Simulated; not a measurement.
The relaxed structure here is a generated cell of WSe2: the first start was made by placing the elements on the sites of a structure type, and the end was not matched to a known phase here, so it may be hypothetical. Known forms of WSe2 include space group No. 194.

The end point of a relaxation of WSe2. Computed with PBEsol (plane waves to 420 eV, PAW, scalar-relativistic).

```
CELL_PARAMETERS angstrom
      6.15080     0.00000     0.00000
      0.00000     6.15080     0.00000
      0.00000     0.00000     3.31089
ATOMIC_POSITIONS crystal
  W  0.50000 0.50000 0.50000
  W  0.00000 0.00000 0.00000
  Se 0.78462 0.78462 0.50000
  Se 0.28462 0.71538 0.00000
  Se 0.71538 0.28462 0.00000
  Se 0.21538 0.21538 0.50000
```

### Question
Find the space group and the Wyckoff positions (tolerance 0.01 Å).

### Answer
Space group P4₂/mnm (No. 136); a = b = 6.1508 Å, c = 3.3109 Å, α = β = γ = 90.00°

```json
[
 {"atom": "W", "site": "2a", "symmetry": "m.mm", "x": "0.0000", "y": "0.0000", "z": "0.0000"},
 {"atom": "Se", "site": "4g", "symmetry": "m.2m", "x": "0.2154", "y": "0.2154", "z": "0.5000"}
]
```

This is the rutile type.

### Question
Give the shortest distances between elements (the closest pairs, up to four, under 3.6 Å).

### Answer
Se–W 2.48 Å; W–W 3.31 Å; Se–Se 3.31 Å.

```yaml
volume_per_atom: 20.88 Å³
band_gap: zero (metallic)
Density of states at the Fermi level: about 0.62 states/eV/atom (0.05 eV Fermi–Dirac broadening, 8×8×14 k-mesh)
```

The calculation was run without spin polarisation, so it does not test for magnetism.

The run could not lose the symmetry of its start, so the end can be a saddle point.
